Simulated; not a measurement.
Total density of states per atom from DFT-r²SCAN with PAW potentials, in 0.25 eV bins, energy from the valence-band maximum:

```json
[
 {"E (eV)": "-7.85", "states/eV/atom": "0.65"},
 {"E (eV)": "-7.60", "states/eV/atom": "2.36"},
 {"E (eV)": "-7.35", "states/eV/atom": "1.69"},
 {"E (eV)": "-7.10", "states/eV/atom": "0.10"},
 {"E (eV)": "-6.85", "states/eV/atom": "0.00"},
 {"E (eV)": "-6.60", "states/eV/atom": "0.00"},
 {"E (eV)": "-6.35", "states/eV/atom": "0.57"},
 {"E (eV)": "-6.10", "states/eV/atom": "0.64"},
 {"E (eV)": "-5.85", "states/eV/atom": "0.68"},
 {"E (eV)": "-5.60", "states/eV/atom": "0.10"},
 {"E (eV)": "-5.35", "states/eV/atom": "0.38"},
 {"E (eV)": "-5.10", "states/eV/atom": "2.28"},
 {"E (eV)": "-4.85", "states/eV/atom": "0.92"},
 {"E (eV)": "-4.60", "states/eV/atom": "1.02"},
 {"E (eV)": "-4.35", "states/eV/atom": "0.21"},
 {"E (eV)": "-4.10", "states/eV/atom": "1.95"},
 {"E (eV)": "-3.85", "states/eV/atom": "0.85"},
 {"E (eV)": "-3.60", "states/eV/atom": "0.82"},
 {"E (eV)": "-3.35", "states/eV/atom": "0.79"},
 {"E (eV)": "-3.10", "states/eV/atom": "2.01"},
 {"E (eV)": "-2.85", "states/eV/atom": "1.18"},
 {"E (eV)": "-2.60", "states/eV/atom": "0.00"},
 {"E (eV)": "-2.35", "states/eV/atom": "0.40"},
 {"E (eV)": "-2.10", "states/eV/atom": "0.00"},
 {"E (eV)": "-1.85", "states/eV/atom": "0.80"},
 {"E (eV)": "-1.60", "states/eV/atom": "0.00"},
 {"E (eV)": "-1.35", "states/eV/atom": "0.00"},
 {"E (eV)": "-1.10", "states/eV/atom": "0.00"},
 {"E (eV)": "-0.85", "states/eV/atom": "0.00"},
 {"E (eV)": "-0.60", "states/eV/atom": "0.00"},
 {"E (eV)": "-0.35", "states/eV/atom": "0.00"},
 {"E (eV)": "-0.10", "states/eV/atom": "0.40"},
 {"E (eV)": "0.15", "states/eV/atom": "0.00"},
 {"E (eV)": "0.40", "states/eV/atom": "0.00"},
 {"E (eV)": "0.65", "states/eV/atom": "0.00"},
 {"E (eV)": "0.90", "states/eV/atom": "0.00"},
 {"E (eV)": "1.15", "states/eV/atom": "0.08"},
 {"E (eV)": "1.40", "states/eV/atom": "0.32"},
 {"E (eV)": "1.65", "states/eV/atom": "0.00"},
 {"E (eV)": "1.90", "states/eV/atom": "0.00"},
 {"E (eV)": "2.15", "states/eV/atom": "0.00"},
 {"E (eV)": "2.40", "states/eV/atom": "0.00"},
 {"E (eV)": "2.65", "states/eV/atom": "0.02"},
 {"E (eV)": "2.90", "states/eV/atom": "1.17"},
 {"E (eV)": "3.15", "states/eV/atom": "0.00"},
 {"E (eV)": "3.40", "states/eV/atom": "0.00"},
 {"E (eV)": "3.65", "states/eV/atom": "0.40"},
 {"E (eV)": "3.90", "states/eV/atom": "0.00"},
 {"E (eV)": "4.15", "states/eV/atom": "0.33"},
 {"E (eV)": "4.40", "states/eV/atom": "0.07"},
 {"E (eV)": "4.65", "states/eV/atom": "0.00"},
 {"E (eV)": "4.90", "states/eV/atom": "0.01"},
 {"E (eV)": "5.15", "states/eV/atom": "0.03"},
 {"E (eV)": "5.40", "states/eV/atom": "0.04"},
 {"E (eV)": "5.65", "states/eV/atom": "0.06"},
 {"E (eV)": "5.90", "states/eV/atom": "0.13"}
]
```

### Question
Which compound is it?
A. YSi2Pd2, I4/mmm (Y on 2a, Si on 4e, Pd on 4d)
B. NaSbF6, Fm-3m (Na on 4b, Sb on 4a, F on 24e)
C. Cs2KMnF6, I4/mmm (Pearson symbol tI20)
D. CrCdF6, R-3 (Cd on 3b, Cr on 3a, F on 18f)

### Answer
C, Cs2KMnF6, I4/mmm (Pearson symbol tI20). Top 1 eV of the valence band: Mn 3d 59 %, F 2p 38 %. Bottom 1 eV of the conduction band: Mn 3d 63 %, F 2p 33 %. Projections are on Löwdin-orthogonalised atomic valence shells; empty p or d shells of many metals are not among them.

The first step of the workflow began from a Materials Project structure, measured or hypothetical; the Crystallography Open Database copy checked does not list it. COD files the formula under space group No. 225, so this cell is another polymorph or a model. Whether it is the stable phase at ambient conditions was not checked. Symmetry was held in the r²SCAN relaxation; whether a distortion lowers the energy is not shown. The final state is ferromagnetic, the only order run, not a proven ground state. The cell computed holds one magnetic atom, so no antiferromagnetic order was within reach. Other orbital occupations within this spin state were not tried. No Hubbard U is applied. Spin–orbit coupling is left out wherever it is not named.

Potentials: the later of the program's two PAW sets.
